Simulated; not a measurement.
According to plane-wave PAW PBEsol, GaN in the hexagonal phase (P6_222; Ga on 3d, N on 3c) relaxes to a = 3.125 Å, c = 7.359 Å. Against the elements it lies at -0.23 eV/atom, with no fitted shifts.

It is gapped at this level: 1.47 eV (smallest direct gap 1.49 eV). The valence maximum lies at A and the conduction minimum at Γ. The electron mass is 0.14 mₑ (isotropic). The hole mass is 0.47, 0.47, 1.1 mₑ (principal values).

The bulk modulus is 199 GPa. The relaxed-ion elastic constants in GPa are C11 = 348, C12 = 109, C13 = 113, C33 = 453, C44 = 127. The elastic constants imply a Debye temperature near 662 K. Perturbation theory gives ε∞ = 7.55 (xx = yy), 7.90 (zz). Born charges are Ga +3.00, N -3.00 e.

The start of the workflow was typed in or built on a structure type; neither database checked (COD, Materials Project) lists it. It is not the phase usual at ambient conditions (space group No. 186, 216). The cell was relaxed with PBEsol under the symmetry of its start; whether a distortion lowers the energy is not shown. The references are the lowest solids computed at this level, not always the standard phases (solids in place of the gases). Scalar-relativistic: spin–orbit coupling is off unless named, which matters more the heavier the elements.

Potentials: the later of the program's two PAW sets.
